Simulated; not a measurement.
At an interface, oxygen moves towards the element that binds it most strongly. Formation energy per oxygen atom ranks the binary oxides, and the reference for it cancels in every difference.

α-quartz SiO2 serves as the reference. Reaction per O atom: the row's oxide plus the reference's other element gives the reference oxide plus the row's element.

Methods, by column: ΔH_f: PBEsol, 0 K, against the elements in the same set-up, no fitted corrections; the partner's electronegativity: pymatgen's element table.

Runs started from generated or typed cells of the structure named: IrO2. Not checked to be the ambient phase: OsO2 (rutile). No claim is made that these are known or stable phases: WO3 (P4/nmm, tP8). Spin–orbit coupling is left out unless named. No other phase of the formula is at hand at the same level beside OsO2 (rutile). ΔH_f counts from the lowest computed solid of each element, oxygen or nitrogen as a molecular crystal: Ir (Fm-3m), O (C2/m, antiferromagnetic), Os (P6_3/mmc), Pb (Fm-3m), Si (Fd-3m), Sn (I4_1/amd), W (Im-3m).

The figures follow from the printed values by these rules: energy per O = ΔH_f × atoms per O; reaction energy = reference − row (positive: the row is not reduced).

| crystal | ΔH_f (eV/atom) | atoms per O | electronegativity of the partner (Pauling) | energy per O (eV) | reaction energy (eV) |
|---|---|---|---|---|---|
| IrO2 (rutile) | −0.841 | 1.500 | 2.20 | −1.262 | −2.95 |
| WO3 (P4/nmm, tP8) | −2.152 | 1.333 | 2.36 | −2.869 | −1.94 |
| PbO2 (rutile) | −0.831 | 1.500 | 2.33 | −1.247 | −2.97 |
| SnO2 (rutile) | −1.687 | 1.500 | 1.96 | −2.531 | −1.68 |
| α-quartz SiO2, reference | −2.808 | 1.500 | 1.90 | −4.212 | 0.00 |
| OsO2 (rutile) | −0.937 | 1.500 | 2.20 | −1.406 | −2.81 |

Question: One entry in the column «reaction energy (eV)» was worked out wrongly. Which, and what should it be?

Answer: The row of WO3 (P4/nmm, tP8) shows −1.94. From its own inputs, reaction energy: (−4.212) − (−2.869) = −1.34 eV. The other rows agree with the rules.

With the correction: In order of reaction energy, most stable first: α-quartz SiO2 (0.00 ± 0.065), WO3 (P4/nmm, tP8) (−1.34 ± 0.059), SnO2 (−1.68 ± 0.065), OsO2 (rutile) (−2.81 ± 0.065), IrO2 (−2.95 ± 0.065) ≈ PbO2 (−2.97 ± 0.065). The ± follows from allowances picked for this note (ΔH_f 0.04 eV/atom, 0.025 eV on the figure itself), carried to first order and added in quadrature, each row's own inputs moving alone; ≈ joins neighbours closer than their two ± added in quadrature. 0 of the 5 others clearly beat the reference on this figure.

Lower oxides of the row's element, ternary and intermetallic products and entropy are ignored and can undo a positive result. Uncorrected formation energies carry the functional's error for the molecule, which cancels in the reaction energy. Phases over 50 meV/atom above the lowest one at hand were not drawn (by r²SCAN where it compared them, else by the largest value; a layered or molecular lowest phase counts only with a dispersion term); other phases could lie lower still. The rows are a sample and no shortlist: familiar crystals first, some related and some not, whatever their agreement with measurement; tables with many equal figures were not kept. Limits of the draw: ΔH_f under −0.1 eV/atom; for ΔH_f, runs without a dispersion term, no Mn, and elements whose lowest cell is their usual one. As a rule kept out of such tables: 4f compounds, open-shell compounds run without a Hubbard term, cells found unstable in the tests at hand, cells close to a higher symmetry, and runs set to a pressure or over 12 % in volume from the crystal's fullest run.
